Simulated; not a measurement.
La₂O₃ (hexagonal A-type La2O3 structure, P-3m1) under volume change, the unnamed program at the PBE level (PAW), shape and atoms relaxed at each volume.

| V (Å³/atom) | E − E(relaxed) (meV/atom) | P (GPa) | gap on the k-mesh (eV) |
|---|---|---|---|
| 15.143 | 53.0 | 12.18 | 3.93 |
| 15.642 | 22.5 | 7.55 | 3.91 |
| 16.141 | 5.4 | 3.54 | 3.88 |
| 16.640 | 0.0 | 0.01 | 3.86 |
| 17.139 | 4.8 | -3.05 | 3.84 |
| 17.639 | (withheld) | (withheld) | (withheld) |
| 18.138 | (withheld) | (withheld) | (withheld) |

### Question
Fill in the missing entries.

### Answer

- 18.138, E − E(relaxed) (meV/atom): 39.7
- 18.138, P (GPa): -7.93
- 18.138, gap on the k-mesh (eV): 3.73
- 17.639, E − E(relaxed) (meV/atom): 18.5
- 17.639, P (GPa): -5.66
- 17.639, gap on the k-mesh (eV): 3.80

### Question
What does a third-order Birch–Murnaghan fit give for V₀, B₀ and B′?

### Answer
V₀ = 16.64 Å³/atom, B₀ = 108 GPa, B′ = 3.7.

The cell was relaxed with PBE under the symmetry of its start; phonons on a q-mesh show no instability. Spin–orbit coupling is left out wherever it is not named.

Potentials: the later of the program's two PAW sets.
